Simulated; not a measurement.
Crystals of one structure type (bcc (W type)) and one family of elements, relaxed and computed with PBEsol (plane waves, PAW).

```json
[
 {"crystal": "Na", "V (Å³/atom)": "36.28", "K_Hill (GPa)": "7.9"},
 {"crystal": "K", "V (Å³/atom)": "70.82", "K_Hill (GPa)": "?"},
 {"crystal": "Rb", "V (Å³/atom)": "86.53", "K_Hill (GPa)": "2.9"},
 {"crystal": "Cs", "V (Å³/atom)": "108.61", "K_Hill (GPa)": "2.0"}
]
```

### Question
Fit a straight line to ln K against ln V and predict the withheld value.

### Answer
Least squares on the 3 shown rows: ln K = -1.23 × ln V + (6.498), with a scatter of 4 %. For K this gives 3.5. The run itself gave 3.7, slightly above the line.

All cells were relaxed under the symmetry of their starts (and spin orders); stability against distortions was not tested throughout. Spin–orbit coupling is left out wherever it is not named.

Potentials: the later of the program's two PAW sets.
